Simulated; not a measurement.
Band gap from LDA minus that from r²SCAN+D4 (eV), each on its own relaxed cell (plane waves, PAW; no spin–orbit coupling, no Hubbard U), by class (classes overlap):

| class | phases | mean | median | mean absolute | 10th percentile | 90th percentile | share above zero (%) |
|---|---|---|---|---|---|---|---|
| halides | 14 | -0.65 | -0.60 | 0.65 | -0.84 | -0.52 | 0 |
| layered and molecular crystals | 24 | -0.55 | -0.59 | 0.56 | -0.76 | -0.33 | 4 |
| crystals with elements from indium on | 16 | -0.63 | -0.63 | 0.63 | -0.81 | -0.46 | 0 |
| all crystals | 34 | -0.57 | -0.60 | 0.57 | -0.84 | -0.22 | 3 |

Some cases that may be named, with their rank among the 34 from the lowest: Si2H2O3, R-3 (Pearson symbol hR28) -0.92 eV (rank 2); AlN, rock salt -0.90 eV (rank 3); H4IN, Imm2 (H on 4c, H on 4d, I on 2b, N on 2a) -0.61 eV (rank 17); CuI, P4/nmm (Cu on 2b, I on 2c) -0.60 eV (rank 18); BAs, Pnma (B on 4c, As on 4c) -0.17 eV (rank 33); MoSeS, P-6m2 (Mo on 1c, Mo on 1f, Se on 2h, S on 2i) 0.04 eV (rank 34).

The phases are those computed here (of each formula those with measured values and the lowest at some level), not a balanced benchmark, and neither functional is the truth. Pairs that end in unlike spin orders or unlike minima (c/a over 6 % apart, 30 % for weakly bound crystals), magnets with 4f shells, solids of gases and phases set aside for tests are left out.

Built on a structure type that need not be the filed one of that space group: CuI, P4/nmm (Cu on 2b, I on 2c). Typed or built starts, not in the databases checked: BAs, Pnma (B on 4c, As on 4c). Not the usual ambient phase: AlN, rock salt; CuI, P4/nmm (Cu on 2b, I on 2c); BAs, Pnma (B on 4c, As on 4c). Standing as an ambient phase not checked: Si2H2O3, R-3 (Pearson symbol hR28); H4IN, Imm2 (H on 4c, H on 4d, I on 2b, N on 2a); MoSeS, P-6m2 (Mo on 1c, Mo on 1f, Se on 2h, S on 2i). Began spin-polarised and lost the moments: CuI, P4/nmm (Cu on 2b, I on 2c) with r²SCAN+D4. Weakly bound layers, chains or molecules computed without a dispersion correction, so cells and soft constants are ill determined: Si2H2O3, R-3 (Pearson symbol hR28) with LDA; CuI, P4/nmm (Cu on 2b, I on 2c) with LDA; MoSeS, P-6m2 (Mo on 1c, Mo on 1f, Se on 2h, S on 2i) with LDA. Perhaps ordered models of mixed-site phases: MoSeS, P-6m2 (Mo on 1c, Mo on 1f, Se on 2h, S on 2i). Unstable at this level: H4IN, Imm2 (H on 4c, H on 4d, I on 2b, N on 2a) with LDA; H4IN, Imm2 (H on 4c, H on 4d, I on 2b, N on 2a) with r²SCAN+D4. All cells were relaxed under the symmetry of their starts (and spin orders); stability against distortions was not tested throughout. Named crystals with no word on spin ran without spin polarisation. Scalar-relativistic: spin–orbit coupling is off unless named, which matters more the heavier the elements.

Potentials: the later of the program's two PAW sets.

The program is a plane-wave DFT code.
